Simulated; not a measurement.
GeSe:
```cif
data_Ge4Se4
_chemical_formula_sum 'Ge4 Se4'
_space_group_name_H-M_alt 'P 1'
_space_group_IT_number 1
_cell_length_a 8.63514
_cell_length_b 3.77104
_cell_length_c 6.00634
_cell_angle_alpha 90.000
_cell_angle_beta 90.000
_cell_angle_gamma 90.000
loop_
_space_group_symop_operation_xyz
  'x, y, z'
loop_
_atom_site_label
_atom_site_type_symbol
_atom_site_fract_x
_atom_site_fract_y
_atom_site_fract_z
_atom_site_occupancy
Ge1 Ge 0.51348 0.25000 0.75980 1
Ge2 Ge 0.01348 0.25000 0.74020 1
Ge3 Ge 0.48652 0.75000 0.24020 1
Ge4 Ge 0.98652 0.75000 0.25980 1
Se1 Se 0.82701 0.25000 0.08573 1
Se2 Se 0.32701 0.25000 0.41427 1
Se3 Se 0.17299 0.75000 0.91427 1
Se4 Se 0.67299 0.75000 0.58573 1
```

Relaxed with r²SCAN. r²SCAN in a plane-wave PAW code gives a gap of 0.47 eV.

**Question.** What gap does HSE06 give on the same cell (PAW)?

**Answer.** 0.72 eV, 0.24 eV more. The hybrid was solved on a coarser mesh and at special points; the gap given is the minimum over both.

```tsv
k	v1 r²SCAN	c1 r²SCAN	v1 HSE06	c1 HSE06
Γ	0.00	1.60	…	…
X	-0.30	1.10	…	…
Z	-1.27	0.86	…	…
U	-1.39	0.81	-1.46	1.08
Y	-2.17	2.04	-2.31	2.36
S	-2.51	1.05	-2.69	1.31
T	-1.70	1.00	…	…
R	-1.70	2.43	-1.81	2.76
```

**Question.** Top valence (v1) and lowest conduction level (c1) in eV from each method's valence maximum (which need not be a listed point): supply the withheld HSE06 values.

**Answer.** 
- Γ, v1 HSE06: 0.00
- Γ, c1 HSE06: 1.90
- T, v1 HSE06: -1.79
- T, c1 HSE06: 1.23
- X, v1 HSE06: -0.32
- X, c1 HSE06: 1.35
- Z, v1 HSE06: -1.36
- Z, c1 HSE06: 1.11

Cost on shared cores: the r²SCAN run (SCF on a 4×7×5 mesh, then bands and DOS) very roughly 7 core-minutes, the HSE06 run (SCF on 2×4×3, then a few points) about 6 core-minutes (a rough figure); the tasks are unlike.

Space group Pnma. Symmetry was held in the r²SCAN relaxation. The volume moved by 50 % from the start of the relaxation. Spin–orbit coupling is left out wherever it is not named.

Potentials: the later of the program's two PAW sets.
